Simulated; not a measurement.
CeHg2 in space group P6/mmm (No. 191; Ce on 1a, Hg on 2d), DFT-PBEsol with PAW potentials, all energies at zero smearing, with the estimated change up to a 700 eV cutoff added, with one set of potentials and settings (totals compare only within such a set). Cell of 3 atoms (1 Ce, 2 Hg): -33822.173 eV.

```json
[
 {"element": "Ce", "reference phase": "Fm-3m, 1 atoms in the cell", "E (eV/atom)": "-6484.8501"},
 {"element": "Hg", "reference phase": "R-3m, 1 atoms in the cell", "E (eV/atom)": "-13668.0149"}
]
```

Formation energy per atom, worked out: (-33822.173 − 1×(-6484.8501) − 2×(-13668.0149))/3 = -0.431 eV/atom (-42 kJ per mol of atoms), at 0 K, without zero-point energy or fitted corrections.

The workflow started from an entry of the Crystallography Open Database (COD). Its standing as an ambient phase is unchecked. The PBEsol relaxation kept the symmetry of its start; its stability against distortions is not shown here. Spin order of the final state: ferromagnetic, the only order run, not a proven ground state. The cell computed holds one magnetic atom, so no antiferromagnetic order was within reach. The 4f shell is in the valence, and the state reached may lie above the lowest one. No Hubbard U is applied. The references are the lowest solids computed at this level, not always the standard phases. Scalar-relativistic: spin–orbit coupling is off unless named, which matters more the heavier the elements.

Potentials: the later of the program's two PAW sets.
